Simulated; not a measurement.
Input file for the program:

Input:
```yaml
crystal:
  lattice:
    - [5.6367759244, 0.0, 0.0]
    - [-2.8183879622, 4.881591146, 0.0]
    - [0.0, 0.0, 8.926996813]
  atoms:
    - { symbol: Si, position: [0.6666666667, 0.3333333333, 0.7422030739] }
    - { symbol: Si, position: [0.3333333333, 0.6666666667, 0.2422030739] }
    - { symbol: H, position: [0.8997462451, 0.7994924902, 0.0528896241] }
    - { symbol: H, position: [0.1002537549, 0.8997462451, 0.5528896241] }
    - { symbol: H, position: [0.2005075098, 0.1002537549, 0.0528896241] }
    - { symbol: H, position: [0.1002537549, 0.2005075098, 0.5528896241] }
    - { symbol: H, position: [0.8997462451, 0.1002537549, 0.0528896241] }
    - { symbol: H, position: [0.7994924902, 0.8997462451, 0.5528896241] }
    - { symbol: H, position: [0.5670192813, 0.4329807187, 0.4071469864] }
    - { symbol: H, position: [0.1340385626, 0.5670192813, 0.9071469864] }
    - { symbol: H, position: [0.5670192813, 0.1340385626, 0.4071469864] }
    - { symbol: H, position: [0.4329807187, 0.5670192813, 0.9071469864] }
    - { symbol: H, position: [0.8659614374, 0.4329807187, 0.4071469864] }
    - { symbol: H, position: [0.4329807187, 0.8659614374, 0.9071469864] }
    - { symbol: H, position: [0.0, 0.0, 0.7073068458] }
    - { symbol: H, position: [0.0, 0.0, 0.2073068458] }
    - { symbol: H, position: [0.6666666667, 0.3333333333, 0.251992719] }
    - { symbol: H, position: [0.3333333333, 0.6666666667, 0.751992719] }
    - { symbol: N, position: [0.0, 0.0, 0.5913678976] }
    - { symbol: N, position: [0.0, 0.0, 0.0913678976] }
    - { symbol: N, position: [0.6666666667, 0.3333333333, 0.3676832337] }
    - { symbol: N, position: [0.3333333333, 0.6666666667, 0.8676832337] }
    - { symbol: F, position: [0.8082966054, 0.6165932107, 0.8524624993] }
    - { symbol: F, position: [0.1917033946, 0.8082966054, 0.3524624993] }
    - { symbol: F, position: [0.3834067893, 0.1917033946, 0.8524624993] }
    - { symbol: F, position: [0.1917033946, 0.3834067893, 0.3524624993] }
    - { symbol: F, position: [0.8082966054, 0.1917033946, 0.8524624993] }
    - { symbol: F, position: [0.6165932107, 0.8082966054, 0.3524624993] }
    - { symbol: F, position: [0.5248806734, 0.4751193266, 0.6340163002] }
    - { symbol: F, position: [0.0497613468, 0.5248806734, 0.1340163002] }
    - { symbol: F, position: [0.5248806734, 0.0497613468, 0.6340163002] }
    - { symbol: F, position: [0.4751193266, 0.5248806734, 0.1340163002] }
    - { symbol: F, position: [0.9502386532, 0.4751193266, 0.6340163002] }
    - { symbol: F, position: [0.4751193266, 0.9502386532, 0.1340163002] }
kpoints:
  mp_grid: { grid: [6, 6, 3] }
  band_path:
    path:
      - [[0.0, 0.0, 0.0], [0.5, 0.0, 0.0], [0.3333333333, 0.3333333333, 0.0], [0.0, 0.0, 0.0], [0.0, 0.0, 0.5], [0.5, 0.0, 0.5], [0.3333333333, 0.3333333333, 0.5], [0.0, 0.0, 0.5]]  # Γ-M-K-Γ-A-L-H-A
      - [[0.5, 0.0, 0.5], [0.5, 0.0, 0.0]]  # L-M
      - [[0.3333333333, 0.3333333333, 0.5], [0.3333333333, 0.3333333333, 0.0]]  # H-K
      - [VBM, CBM]
    npoints: 7
basis: { xc_grid: 2 }
hamiltonian:
  xc: lda
  pseudopotentials: { kind: paw }
scf:
  n_extra_bands: 40
  convergence: { dr2_threshold: 0.0000000001 }
  occupations: { method: fixed }
checkpoint: { write: static.run }
output:
  forces: true
  stress: true
  eigenvalues: true
  cutoff_correction: 700 eV
  dos:
    e_range: [-15.0, 12.0]
    de: 0.05
    nscf_kmesh: { grid: [9, 9, 5] }
    projected: { site_lists: { cell: [F, H, N, Si] } }
```

Output (shortened):

```
Pseudopotential: Si, paw, valence charge 4
Pseudopotential: H, paw, valence charge 1
Pseudopotential: N, paw, valence charge 5
Pseudopotential: F, paw, valence charge 7
Functional definition: SPW92
Crystal: 34 atoms, lattice volume = 245.639 Å³
Basis set: ecut = 420 eV, 4769 PW (Γ), exchange–correlation on 80×80×120 points (8 copies of the dense FFT grid, shifted against one another)
Bands: 104, of which v1, the nominal top of the filled ones, is band 64 counted from 1 (63 counted from 0)
Symmetry: 12 space group operations
Space group: P63mc (ITA 186), of the structure as read, at distance tolerance 6.3e-5 Å
k-points: 14 of 108 (time reversal used)
SCF iter   1: F=—  HF=-12511.226320 eV  |F-HF|=—  |Δ(HF+E_count)|=         —  Δρ=1.58e-2  dr2=4.00e-1  ethr=1.77e-3  ⟨swp⟩=4.0  Hψ=5516  notcnv=0  defer=526
preconditioner: auto → Resta (q_TF=auto, 2.447 Å⁻¹)
SCF iter   2: F=—  HF=-12511.112441 eV  |F-HF|=—  |Δ(HF+E_count)|=   1.14e-1  Δρ=4.98e-3  dr2=2.90e-2  ethr=3.12e-4  ⟨swp⟩=2.3  Hψ=2232  notcnv=0  defer=530
SCF iter   3: F=—  HF=-12511.105416 eV  |F-HF|=—  |Δ(HF+E_count)|=   7.03e-3  Δρ=2.43e-3  dr2=8.42e-3  ethr=2.27e-5  ⟨swp⟩=2.3  Hψ=1497  notcnv=0  defer=530
SCF iter   4: F=—  HF=-12511.103072 eV  |F-HF|=—  |Δ(HF+E_count)|=   2.34e-3  Δρ=3.86e-4  dr2=2.85e-4  ethr=6.58e-6  ⟨swp⟩=2.0  Hψ=1662  notcnv=0  defer=530
SCF iter   5: F=—  HF=-12511.103017 eV  |F-HF|=—  |Δ(HF+E_count)|=   5.50e-5  Δρ=1.24e-4  dr2=2.12e-5  ethr=2.23e-7  ⟨swp⟩=2.0  Hψ=1606  notcnv=0  defer=493
SCF iter   6: F=—  HF=-12511.103025 eV  |F-HF|=—  |Δ(HF+E_count)|=   7.74e-6  Δρ=3.14e-5  dr2=1.40e-6  ethr=1.66e-8  ⟨swp⟩=2.1  Hψ=1594  notcnv=0  defer=491
SCF iter   7: F=—  HF=-12511.103097 eV  |F-HF|=—  |Δ(HF+E_count)|=   7.16e-5  Δρ=1.29e-5  dr2=2.34e-7  ethr=1.10e-9  ⟨swp⟩=2.0  Hψ=1767  notcnv=0  defer=491
SCF iter   8: F=—  HF=-12511.103097 eV  |F-HF|=—  |Δ(HF+E_count)|=   4.71e-8  Δρ=3.40e-6  dr2=1.72e-8  ethr=1.83e-10  ⟨swp⟩=2.0  Hψ=1769  notcnv=0  defer=491
SCF iter  11: F=-12511.103097 eV  HF=-12511.103097 eV  |F-HF|=5.46e-12  |Δ(HF+E_count)|=  2.36e-11  Δρ=6.37e-8  dr2=9.47e-12  ethr=1.00e-12  ⟨swp⟩=14.6  Hψ=9519  notcnv=0
SCF 1 converged in 11 iterations: F = -12511.103097 eV  dr2 = 9.47e-12
NSCF: frozen V_eff on 28 k-points
NSCF: frozen V_eff on 28 k-points
NSCF: frozen V_eff on 12 k-points
NSCF: frozen V_eff on 3 k-points
NSCF: frozen V_eff on 3 k-points
NSCF: frozen V_eff on 3 k-points
NSCF: frozen V_eff on 3 k-points
NSCF: frozen V_eff on 74 k-points
NSCF: frozen V_eff on 36 k-points
SCF converged after 11 iterations
Free energy (F): -12511.103097 eV
Harris-Foulkes:  -12511.103097 eV  (|F-HF|=5.46e-12)
Internal energy: -12511.103097 eV  (E = F + TS)
E sigma→0 (E₀):  -12511.103097 eV
Estimated correction to a cutoff of 700 eV: -0.180198 eV
Fermi energy:    0.114482 eV
--- Per-component energies (eV) ---
  E_band       = -847.279541
  E_kinetic    = 3316.589575
  E_local      = -9256.060463  (includes V_loc(G=0)·N_el)
  E_nonlocal   = 1170.913156
  E_hartree    = 3312.281656
  E_xc         = -1423.099160
  E_vxc        = -1792.869695  (∫ρ·V_xc dr)
  E_paw        = -3711.198647  (= ΣΔE_a)
  E_vpaw       = -910.421329  (= ΣTr[D̂ρ^β])
  E_aug_tail   = 0.006007  (compensation charges beyond the density's cutoff)
  E_ewald      = -5922.383079
  E_core_change = 1.847858  (= ΣΔE_core)
  E_smearing   =  0.000000  (= −TS)
  E_closure    = 0.000000  (closes the sum)
  Σ components = -12511.103097   (vs F -12511.103097, Δ=0.00e0)
  [band-id]    e_kinetic+e_local+e_nonlocal+2·e_hartree+e_vxc+e_vpaw+e_augmentation_tail = -847.279436   (vs E_band -847.279541, Δ=1.05e-4)
--- Forces (eV/Å), atoms counted from 1 ---
  atom   1  Si     0.00000000     0.00000000     0.00029012
  atom   2  Si     0.00000000     0.00000000     0.00029012
  atom   3  H      0.00000000     0.00050812     0.00037547
  atom   4  H     -0.00044005     0.00025406     0.00037547
  atom   5  H     -0.00044005    -0.00025406     0.00037547
  atom   6  H      0.00000000    -0.00050812     0.00037547
  atom   7  H      0.00044005    -0.00025406     0.00037547
  atom   8  H      0.00044005     0.00025406     0.00037547
  atom   9  H      0.00090881    -0.00052470     0.00021896
  atom  10  H      0.00090881     0.00052470     0.00021896
  atom  11  H      0.00000000     0.00104940     0.00021896
  atom  12  H     -0.00090881     0.00052470     0.00021896
  atom  13  H     -0.00090881    -0.00052470     0.00021896
  atom  14  H      0.00000000    -0.00104940     0.00021896
  atom  15  H      0.00000000     0.00000000     0.00015338
  atom  16  H      0.00000000     0.00000000     0.00015338
  atom  17  H      0.00000000     0.00000000     0.00050455
  atom  18  H      0.00000000     0.00000000     0.00050455
  atom  19  N      0.00000000     0.00000000    -0.00090120
  atom  20  N      0.00000000     0.00000000    -0.00090120
  atom  21  N      0.00000000     0.00000000     0.00000803
  atom  22  N      0.00000000     0.00000000     0.00000803
  atom  23  F      0.00000000    -0.00177852    -0.00137414
  atom  24  F      0.00154024    -0.00088926    -0.00137414
  atom  25  F      0.00154024     0.00088926    -0.00137414
  atom  26  F      0.00000000     0.00177852    -0.00137414
  atom  27  F     -0.00154024     0.00088926    -0.00137414
  atom  28  F     -0.00154024    -0.00088926    -0.00137414
  atom  29  F      0.00076454    -0.00044140     0.00076127
  atom  30  F      0.00076454     0.00044140     0.00076127
  atom  31  F      0.00000000     0.00088281     0.00076127
  atom  32  F     -0.00076454     0.00044140     0.00076127
  atom  33  F     -0.00076454    -0.00044140     0.00076127
  atom  34  F      0.00000000    -0.00088281     0.00076127
  max |Σ_I F_I| component: 8.97e-7 eV/Å
--- Stress (GPa, compression-positive) ---
        0.003770       0.000000       0.000000
        0.000000       0.003770       0.000000
        0.000000       0.000000       0.005189
  P = ⅓ Tr σ = 0.0042 GPa (0.042 kbar)
--- Band table (eV; the first three rows and the last of 14) ---
  k-point 0: bands = ["-21.5478", "-21.4274", "-20.2237", "-20.1266", "-20.1266", "-20.0776", "-20.0776", "-20.0718", "-19.5666", "-19.5666", "-19.5135", "-19.5135", "-15.0227", "-15.0060", "-14.7974", "-14.7413", "-6.1440", "-6.0743", "-5.4681", "-5.4681", …
  k-point 1: bands = ["-21.5201", "-21.4602", "-20.1831", "-20.1152", "-20.1152", "-20.1075", "-20.0907", "-20.0907", "-19.5525", "-19.5525", "-19.5260", "-19.5260", "-15.0186", "-15.0103", "-14.7837", "-14.7557", "-6.1056", "-6.0682", "-5.3875", "-5.3875", …
  k-point 2: bands = ["-21.5297", "-21.4226", "-20.2075", "-20.1396", "-20.1297", "-20.0951", "-20.0778", "-20.0715", "-19.5737", "-19.5669", "-19.5243", "-19.5119", "-15.0226", "-15.0134", "-14.8026", "-14.7549", "-6.1410", "-6.0261", "-5.4350", "-5.3595", …
  k-point 13: bands = ["-21.4336", "-21.4336", "-20.1701", "-20.1701", "-20.1640", "-20.1273", "-20.0769", "-20.0769", "-19.5728", "-19.5612", "-19.5612", "-19.5397", "-15.0344", "-15.0279", "-14.8102", "-14.8102", "-5.9922", "-5.9922", "-5.0709", "-4.9847", …
```

Cost: roughly 7 core-minutes on shared cores.

Space group P6_3mc. The workflow started from a Materials Project entry (that database holds measured and hypothetical structures alike); the Crystallography Open Database files this formula in space group No. 186, but the cells were not matched. Whether it is the stable phase at ambient conditions was not checked. The cell was relaxed with LDA under the symmetry of its start. At this level the phase is dynamically unstable (imaginary phonons). The volume lies over 15 % below that of the usual cell of this phase: another minimum, or an error of the functional. The crystal is ammonium hexafluorosilicate, a hydrogen-bonded salt of NH₄⁺ and SiF₆²⁻ ions, computed without a dispersion correction.

Potentials: the later of the program's two PAW sets.

The program is a plane-wave DFT code.
